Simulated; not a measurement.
Input file for the program:

Input:
```yaml
crystal:
  lattice:
    - [3.009300441, 0.0, 0.0]
    - [0.0, 3.009300441, 0.0]
    - [0.0, 0.0, 3.009300441]
  atoms:
    - { symbol: V, position: [0.0, 0.0, 0.0] }
    - { symbol: Os, position: [0.5, 0.5, 0.5] }
kpoints:
  mp_grid: { grid: [14, 14, 14] }
  band_path:
    path:
      - [[0.0, 0.0, 0.0], [0.0, 0.5, 0.0], [0.5, 0.5, 0.0], [0.0, 0.0, 0.0], [0.5, 0.5, 0.5], [0.0, 0.5, 0.0]]  # Γ-X-M-Γ-R-X
      - [[0.5, 0.5, 0.5], [0.5, 0.5, 0.0]]  # R-M
    npoints: 18
hamiltonian:
  xc: r2scan
  pseudopotentials: { kind: paw }
magnetization: { spin_polarized: true }
scf:
  n_extra_bands: 9
  convergence: { dr2_threshold: 0.0000000001 }
  occupations: { method: gaussian, width: 0.1 }
checkpoint: { write: metal.run }
output:
  forces: true
  stress: true
  eigenvalues: true
  cutoff_correction: 700 eV
  dos:
    e_range: [-15.0, 12.0]
    de: 0.05
    nscf_kmesh: { grid: [21, 21, 21] }
    projected: { site_lists: { cell: [Os, V] } }
```

Output (shortened):

```
Pseudopotential: V, paw, valence charge 13
Pseudopotential: Os, paw, valence charge 16
Functional definition: r2SCAN
Crystal: 2 atoms, lattice volume = 27.252 Å³
Basis set: ecut = 500 eV, 739 PW (Γ), exchange–correlation on 96×96×96 points (64 copies of the dense FFT grid, shifted against one another)
Bands: 24, of which v1, the nominal top of the filled ones, is band 15 counted from 1 (14 counted from 0)
Symmetry: 48 space group operations
Space group: Pm-3m (ITA 221), of the structure as read, at distance tolerance 3.0e-5 Å
k-points: 120 of 2744
SCF iter   1: F=—  HF=-14316.009175 eV  |F-HF|=—  |Δ(HF+E_count)|=         —  Δρ=5.93e-2 (↑5.93e-2 ↓4.47e-2)  dr2=2.39e0  dr2_τ=1.96e-2  dr2_m=2.96e-2  M=0.663 μB ∫|m|=0.895 μB  β_m=1.00  ethr=3.10e-3  ⟨swp⟩=4.9  Hψ=23855  notcnv=0  defer=83
Mixer restart at iter 1: flushing history
preconditioner: auto → none
SCF iter   2: F=—  HF=-14315.234142 eV  |F-HF|=—  |Δ(HF+E_count)|=   7.75e-1  Δρ=3.26e-2 (↑2.99e-2 ↓3.26e-2)  dr2=8.48e-1  dr2_τ=6.05e-3  dr2_m=1.72e-3  M=0.674 μB ∫|m|=0.929 μB  β_m=1.00  ethr=3.10e-3  ⟨swp⟩=2.1  Hψ=9155  notcnv=0  defer=917  κ⁻¹=1.0e0(r=1)
SCF iter   3: F=—  HF=-14315.125349 eV  |F-HF|=—  |Δ(HF+E_count)|=   1.09e-1  Δρ=1.19e-2 (↑1.19e-2 ↓1.05e-2)  dr2=5.12e-2  dr2_τ=2.05e-3  dr2_m=6.28e-4  M=0.685 μB ∫|m|=0.973 μB  β_m=1.00  ethr=2.93e-3  ⟨swp⟩=2.8  Hψ=9689  notcnv=0  defer=927  κ⁻¹=5.1e-2(r=2)
SCF iter   4: F=—  HF=-14315.236879 eV  |F-HF|=—  |Δ(HF+E_count)|=         —  Δρ=7.41e-3 (↑7.41e-3 ↓6.49e-3)  dr2=1.42e-2  dr2_τ=8.37e-4  dr2_m=4.73e-4  M=0.705 μB ∫|m|=1.001 μB  β_m=1.00  ethr=1.76e-4  ⟨swp⟩=2.8  Hψ=9974  notcnv=0  defer=920
Mixer restart at iter 4: flushing history
SCF iter   5: F=—  HF=-14315.284981 eV  |F-HF|=—  |Δ(HF+E_count)|=   4.81e-2  Δρ=5.57e-3 (↑5.57e-3 ↓4.62e-3)  dr2=7.97e-3  dr2_τ=3.42e-4  dr2_m=3.07e-4  M=0.716 μB ∫|m|=1.027 μB  β_m=1.00  ethr=4.90e-5  ⟨swp⟩=2.1  Hψ=7432  notcnv=0  defer=926  κ⁻¹=1.0e0(r=1)
SCF iter   6: F=—  HF=-14315.339248 eV  |F-HF|=—  |Δ(HF+E_count)|=   5.43e-2  Δρ=2.03e-3 (↑2.03e-3 ↓1.68e-3)  dr2=1.53e-3  dr2_τ=4.03e-5  dr2_m=3.06e-5  M=0.734 μB ∫|m|=1.074 μB  β_m=1.00  ethr=2.75e-5  ⟨swp⟩=2.0  Hψ=9399  notcnv=0  defer=928  κ⁻¹=6.3e-2(r=2)
SCF iter   7: F=—  HF=-14315.346960 eV  |F-HF|=—  |Δ(HF+E_count)|=   7.71e-3  Δρ=9.23e-4 (↑9.23e-4 ↓7.85e-4)  dr2=3.87e-4  dr2_τ=7.82e-6  dr2_m=2.09e-6  M=0.739 μB ∫|m|=1.088 μB  β_m=1.00  ethr=5.29e-6  ⟨swp⟩=2.0  Hψ=9135  notcnv=0  defer=928  κ⁻¹=2.3e-2(r=3)
SCF iter   8: F=—  HF=-14315.348594 eV  |F-HF|=—  |Δ(HF+E_count)|=   1.63e-3  Δρ=3.79e-4 (↑3.61e-4 ↓3.79e-4)  dr2=4.52e-5  dr2_τ=1.66e-6  dr2_m=5.11e-6  M=0.741 μB ∫|m|=1.089 μB  β_m=1.00  ethr=1.34e-6  ⟨swp⟩=2.0  Hψ=8937  notcnv=0  defer=931  κ⁻¹=1.3e-3(r=4)
SCF iter  20: F=-14315.348812 eV  HF=-14315.348812 eV  |F-HF|=5.46e-12  |Δ(HF+E_count)|=  1.82e-12  Δρ=1.31e-7 (↑1.31e-7 ↓3.81e-8)  dr2=3.60e-12  dr2_τ=1.57e-13  dr2_m=1.71e-12  M=0.741 μB ∫|m|=1.082 μB  ethr=1.00e-12  ⟨swp⟩=6.9  Hψ=23603  notcnv=0
SCF 1 converged in 20 iterations: F = -14315.348812 eV  dr2 = 3.60e-12
Stability not checked (another_mixer)
NSCF: frozen V_eff on 110 k-points
NSCF: frozen V_eff on 286 k-points
SCF converged after 20 iterations
Magnetization: 0.7411 μB (14.8706 up, 14.1294 down)
Absolute magnetization: 1.0831 μB (∫|ρ↑−ρ↓|, with the PAW one-centre terms)
Spin contamination: 0.0451 ħ² per cell (⟨S²⟩ above its minimum at these occupations)
Per-site moments (μB) at R_I (Å): [(0.8267328865677747, 1.0750288846793574), (-0.1507454377756629, 1.0750288846793574)]
Free energy (F): -14315.348812 eV
Harris-Foulkes:  -14315.348812 eV  (|F-HF|=5.46e-12)
Internal energy: -14315.340448 eV  (E = F + TS)
E sigma→0 (E₀):  -14315.344630 eV
Entropy (-TS):   -0.008364 eV (-4.182 meV/atom)
Estimated correction to a cutoff of 700 eV: -0.004679 eV
Fermi energy:    21.998139 eV
--- Per-component energies (eV) ---
  E_band       = -248.981167
  E_kinetic    = 899.166093
  E_local      = -1673.858561  (includes V_loc(G=0)·N_el)
  E_nonlocal   = -48.214915
  E_hartree    = 731.278629
  E_xc         = -380.241993
  E_vxc        = -499.297305  (∫ρ·V_xc dr)
  E_paw        = -10159.631989  (= ΣΔE_a)
  E_vpaw       = -420.010105  (= ΣTr[D̂ρ^β])
  E_aug_tail   = 0.000000  (compensation charges beyond the density's cutoff)
  E_vtau       = 30.676329  (kinetic-family band-sum trace: ∫τ·v_τ [+ j·A + Jᵃ·Aᵃ] dr)
  E_ewald      = -3683.186919
  E_core_change = -0.650794  (= ΣΔE_core)
  E_smearing   = -0.008364  (= −TS)
  E_closure    = 0.000000  (closes the sum)
  Σ components = -14315.348812   (vs F -14315.348812, Δ=0.00e0)
  [band-id]    e_kinetic+e_local+e_nonlocal+2·e_hartree+e_vxc+e_vpaw+e_augmentation_tail+e_vtau = -248.981207   (vs E_band -248.981167, Δ=-4.00e-5)
--- Forces (eV/Å), atoms counted from 1 ---
  atom   1  V      0.00000000     0.00000000     0.00000000
  atom   2  Os     0.00000000     0.00000000     0.00000000
  max |Σ_I F_I| component: 0.0 eV/Å
--- Stress (GPa, compression-positive) ---
       -0.000066       0.000000       0.000000
        0.000000      -0.000066       0.000000
        0.000000       0.000000      -0.000066
  P = ⅓ Tr σ = -0.0001 GPa (-0.001 kbar)
--- Band table (eV; the first three rows and the last of 240) ---
  k-point 0 ↑: bands = ["-66.5585", "-45.9590", "-25.2737", "-25.2737", "-25.2737", "-18.5643", "-18.5643", "-18.5643", "11.9417", "15.6054", "15.6054", "19.6371", "19.6371", "19.6371", "22.8635", "22.8635", "24.3199", "24.3199", "24.3199", "30.9134", …
  k-point 1 ↑: bands = ["-66.5580", "-45.9584", "-25.2833", "-25.2720", "-25.2720", "-18.5743", "-18.5651", "-18.5651", "12.0635", "15.6651", "15.6955", "19.6232", "19.6232", "19.6852", "22.7490", "22.9043", "24.0731", "24.0731", "24.2482", "30.4705", …
  k-point 2 ↑: bands = ["-66.5567", "-45.9566", "-25.3104", "-25.2674", "-25.2674", "-18.6023", "-18.5672", "-18.5672", "12.4179", "15.8419", "15.9526", "19.5885", "19.5885", "19.8279", "22.4204", "23.0205", "23.4738", "23.4738", "24.0395", "29.3764", …
  k-point 119 ↓: bands = ["-66.6228", "-44.8356", "-25.5610", "-25.5610", "-25.5610", "-17.6454", "-17.6454", "-17.6454", "17.0376", "17.0376", "17.0376", "19.9120", "19.9120", "19.9120", "23.2094", "23.2094", "24.2119", "24.2119", "29.7625", "31.5353", …
```

Cost: very roughly 40 core-seconds on shared cores.

The first step of the workflow began from a Materials Project structure, measured or hypothetical; the Crystallography Open Database copy checked does not list it. With V and Os taken as one species the cell has the higher symmetry Im-3m, so it may be an ordered model of a mixed-site phase. Whether it is the stable phase at ambient conditions was not checked. Symmetry was held in the r²SCAN relaxation; whether a distortion lowers the energy is not shown. The run started spin-polarised, from site moments left out of the input above. Spin order of the final state: ferrimagnetic, chosen from 4 collinear starts compared on coarse meshes (ties went to the first, and starts can fall back to one state), not a proven ground state. Other orbital occupations within this spin state were not tried. Spin–orbit coupling is left out wherever it is not named.

Potentials: the later of the program's two PAW sets.

The program is a plane-wave DFT code.
